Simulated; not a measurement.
## Field gradients of Li₈ZrO₆ from run to run

Cell of run 1: a Materials Project structure (computed, not necessarily an observed phase), atoms as given.

Space group P6_3cm (No. 185); a = 5.7497, c = 10.9059 Å, γ = 120.00°.

```csv
site,Wyckoff,site symmetry,x,y,z
Li1,6c,..m,0.6760,0.6760,0.2683
Li2,6c,..m,0.5907,0.5907,0.6273
Li5,4b,3..,0.6667,0.3333,0.9070
Zr,2a,3.m,0.0000,0.0000,0.4946
O19,6c,..m,0.6659,0.6659,0.4485
O21,4b,3..,0.6667,0.3333,0.7128
O22,2a,3.m,0.0000,0.0000,0.6793
```

One atom of each set is listed.

All runs are DFT with the program (plane waves and PAW, scalar-relativistic unless spin–orbit coupling is named, Γ-centred meshes, Fermi–Dirac smearing where given) in this cell.

Run 1: PBE, atoms as given; 420 eV, 5×5×2 k-points, smearing 0.02 eV.
Run 2: r2SCAN, atoms as given; 500 eV, 5×5×2 k-points, smearing 0.02 eV.
Run 3: PBE, atoms as given; 300 eV, 5×5×2 k-points, smearing 0.02 eV; this cutoff lies below the one recommended for these PAW files.

```csv
run,Li2 V_zz (η),Zr V_zz (η),O19 V_zz (η),O21 V_zz (η),O22 V_zz (η)
1,0.37 (0.58),8.06 (0.00),1.50 (0.18),-0.28 (0.00),-0.20 (0.00)
2,?,?,?,?,?
3,0.37 (0.57),8.03 (0.00),1.46 (0.21),-0.27 (0.00),-0.18 (0.00)
```

V_zz in 10²¹ V/m²; 5 of the 7 sets of like atoms are followed.

(1) Estimate the row of run 2.

Results:

(1) Li2: 0.39 (0.57); Zr: 8.17 (0.00); O19: 1.47 (0.25); O21: -0.19 (0.00); O22: -0.18 (0.00). It lies nearest to run 1, from whose tensors on these sites it differs by 0.11 at most (largest principal value of the difference, on O19). Taken one at a time, the functional (r2SCAN with its higher cutoff) moves the tensors on these sites by up to 0.11 (largest principal value of the change, on O19), the cutoff by 0.04 (O19).

Without spin–orbit coupling (the program notes it for Zr) the gradients can shift by some per cent, and by up to a factor of two, as the program warns. With these PAW files V_zz is typically within 2 to 3 % of all-electron values, but misses above 10 % occur on Li. In runs 1, 2, 3 the atoms aren't at the calculated equilibrium (largest force 0.48, 0.60, 0.55 eV/Å).

Time and hardware: 3 timed runs behind this (inputs of 30 atoms) took 16 to 46 s of wall time each, on one thread of Intel Xeon 6975P-C (Granite Rapids). Launch command: `dft run input.yaml --threads 1 --pin off --max-ram 2560MiB --backend cpu --events-out ev --progress --plain --runs-dir out`. The hosts were shared, and the program was a development build.
